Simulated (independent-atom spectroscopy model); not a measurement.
**X-ray reflectivity of HfN / InSb / TaN / Si**

Simulated: specular X-ray reflectivity by Parratt recursion with Névot-Croce roughness and Henke factors; no beam divergence or background; θ is the grazing angle of incidence, not 2θ. Photon energy 10000 eV; layers from the top.

```tsv
layer	density (g/cm³)	thickness (nm)	roughness of its top (nm)
HfN	12.72	3.42	0.48
InSb	5.23	15.2	0.81
TaN	13.93	2.31	0.31
Si	2.33	substrate	0.75
```

```
θ (°)  log₁₀ R
 0.09    -0.04
 0.13    -0.06
 0.17    -0.08
 0.21    -0.12
 0.25    -0.22
 0.29    -0.85
 0.33    -0.49
 0.37    -0.76
 0.41    -1.59
 0.45    -0.98
 0.49    -0.95
 0.53    -1.45
 0.57    -2.36
 0.61    -1.52
 0.65    -1.45
 0.69    -1.86
 0.73    -3.51
 0.77    -2.29
 0.81    -2.02
 0.85    -2.27
 0.89    -3.27
 0.93    -3.23
 0.97    -2.66
 1.01    -2.77
 1.05    -3.47
 1.09    -4.10
 1.13    -3.24
 1.17    -3.20
 1.21    -3.64
 1.25    -5.55
 1.29    -3.91
 1.33    -3.58
 1.37    -3.67
 1.41    -4.15
 1.45    -4.98
 1.49    -4.24
 1.53    -3.96
 1.57    -4.03
 1.61    -4.50
 1.65    -5.76
 1.69    -4.59
 1.73    -4.28
 1.77    -4.40
 1.81    -5.04
 1.85    -5.93
 1.89    -4.76
 1.93    -4.58
 1.97    -4.82
 2.01    -5.74
 2.05    -5.51
```

The reflectivity stays below one half from 0.29° on. Away from its ends the grid shows 11 minima deeper than 0.02 in log₁₀ R, and log₁₀ R is -5.5 at 2.05°.
